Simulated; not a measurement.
WO3 (ReO3 type, Pm-3m), DFT-r²SCAN with PAW potentials, all energies at zero smearing, with the estimated change up to a 700 eV cutoff added, with one set of potentials and settings (totals compare only within such a set). Cell of 4 atoms (1 W, 3 O): -12104.337 eV.

```json
[
 {"element": "W", "reference phase": "Im-3m, 1 atoms in the cell", "E (eV/atom)": "-10397.2967"},
 {"element": "O", "reference phase": "C2/m, 4 atoms in the cell, spin-polarised", "E (eV/atom)": "-566.0281"}
]
```

Formation energy per atom, worked out: (-12104.337 − 1×(-10397.2967) − 3×(-566.0281))/4 = -2.239 eV/atom (-216 kJ per mol of atoms), at 0 K, without zero-point energy or fitted corrections.

A made-up cell: these elements were put on the sites of a structure type; the Crystallography Open Database copy checked does not list it. COD files the formula under space group No. 2, 14, 62, 129, 130, 191, so this cell is another polymorph or a model. Whether it is the stable phase at ambient conditions was not checked. The cell was relaxed with r²SCAN under the symmetry of its start; its stability against distortions is not shown here. No spin polarisation was allowed. No Hubbard U is applied. The references are the lowest solids computed at this level, not always the standard phases (solids in place of the gases). Spin–orbit coupling is left out wherever it is not named.

Potentials: the later of the program's two PAW sets.
